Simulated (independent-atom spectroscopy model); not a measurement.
Simulated for a thin foil from relativistic binary-encounter-Bethe cross sections with tabulated yields, Coster-Kronig feeding and branching; no absorption or detector response. Only a fixed set of main lines is modelled (Kα, Kβ; from Sc Lℓ, Lη, Lα, Lβ1-4,6,15, Lγ1-3; from Gd Mα and Mβ, which are rough), and Siegbahn partners within 80 eV are merged at their weighted mean. Lines under 0.5 % are left out. Conditions: 200 keV beam, spectrum up to 40 keV.

**Question.** Every element of the compound shows at least one peak. Which elements are present, and in what ratio?

| energy (keV) | relative intensity |
| --- | --- |
| 2.422 | 100.0 |
| 2.525 | 51.0 |
| 3.335 | 1.6 |
| 3.606 | 0.54 |
| 3.768 | 41.8 |
| 4.029 | 18.9 |
| 4.101 | 7.7 |
| 4.302 | 5.6 |
| 4.572 | 2.6 |
| 4.829 | 1.6 |
| 9.419 | 3.2 |
| 10.731 | 6.1 |
| 10.839 | 53.7 |
| 11.712 | 0.56 |
| 12.480 | 0.79 |
| 12.691 | 2.7 |
| 12.976 | 11.6 |
| 13.024 | 20.5 |
| 13.211 | 2.9 |
| 15.248 | 4.2 |
| 15.582 | 0.69 |
| 15.709 | 0.81 |
| 27.202 | 4.0 |
| 27.472 | 7.4 |
| 30.978 | 2.1 |

In this model the signal per atom, relative to the largest, is 1.00 for the peak at 2.422, 0.557 for the peak at 3.768.

**Answer.** Bi₄Te₃. Assignments: 2.422 Bi Mα1,2, 2.525 Bi Mβ, 3.335 Te Lℓ, 3.606 Te Lη, 3.768 Te Lα1,2, 4.029 Te Lβ1, 4.101 Te Lβ3,4, 4.302 Te Lβ2,15, 4.572 Te Lγ1, 4.829 Te Lγ2,3, 9.419 Bi Lℓ, 10.731 Bi Lα2, 10.839 Bi Lα1, 11.712 Bi Lη, 12.480 Bi Lβ6, 12.691 Bi Lβ4, 12.976 Bi Lβ2,15, 13.024 Bi Lβ1, 13.211 Bi Lβ3, 15.248 Bi Lγ1, 15.582 Bi Lγ2, 15.709 Bi Lγ3, 27.202 Te Kα2, 27.472 Te Kα1, 30.978 Te Kβ1,3. Intensity over signal per atom gives Bi 100.0/1.00 ≈ 100, Te 41.8/0.557 ≈ 75, in the ratio 4 : 3.
